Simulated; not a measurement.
## Is this Nb2Te5 stable against decomposition?

Theory: DFT PBE, scalar-relativistic, plane waves, PAW. All cells share a 420 eV cutoff and Γ-centred k meshes spaced about 0.3 Å⁻¹ or finer (0.25 for metals, 2π included). No spin polarisation.

Energies over the elements count from the elements' standard structures at the same level, with no fitted energy shifts.

These are static total energies at zero pressure. Weakly bound directions are ill-defined at this level, which has no dispersion term (Nb2Te5 P2_1/m, NbTe2 C2/m). Spin–orbit coupling, which can matter for Te, is left out. The reference form of Te is held partly by dispersion forces, which this level lacks.

The competitors are the elements and 7 reference phases of this chemical system (from databases or known types: Nb2Te3, Nb3Te, Nb3Te4, Nb5Te4, NbTe, NbTe2, NbTe4), relaxed at the same level; other known phases may be missing.

The candidate was reached from: a relaxed cell, shaken at random and relaxed again.

Space group P2_1/m (No. 11). a = 6.368 Å, b = 3.725 Å, c = 18.179 Å, α = 90.00°, β = 92.42°, γ = 90.00°
| atom | site | symmetry | x | y | z |
| --- | --- | --- | --- | --- | --- |
| Nb | 2e | m | 0.2785 | 0.2500 | 0.6980 |
| Nb | 2e | m | 0.7784 | 0.7500 | 0.6964 |
| Te | 2e | m | 0.1244 | 0.7500 | 0.7993 |
| Te | 2e | m | 0.6255 | 0.2500 | 0.7977 |
| Te | 2e | m | 0.9311 | 0.2500 | 0.5960 |
| Te | 2e | m | 0.4299 | 0.7500 | 0.5965 |
| Te | 2e | m | 0.3984 | 0.2500 | 0.0436 |

Q: Is it stable, and against what?

A: Not stable. Its formation energy is -0.325 eV/atom. The lowest competing mixture at this composition is this:

```json
{"phase": "NbTe2", "space group": "C2/m (No. 12)", "source": "COD", "share of atoms": "0.6429", "ΔE_f (eV/atom)": "-0.462"}
{"phase": "NbTe4", "space group": "P4/mcc (No. 124)", "source": "COD", "share of atoms": "0.3571", "ΔE_f (eV/atom)": "-0.321"}
```

The mixture lies at -0.412 eV/atom, and the candidate lies 87 meV/atom above it. The candidate matches no cell in the subsets of the Crystallography Open Database and the Materials Project at hand. It is metastable at best. Phonons aren't part of this comparison. It holds Te–Te chains (shortest 2.80 Å).
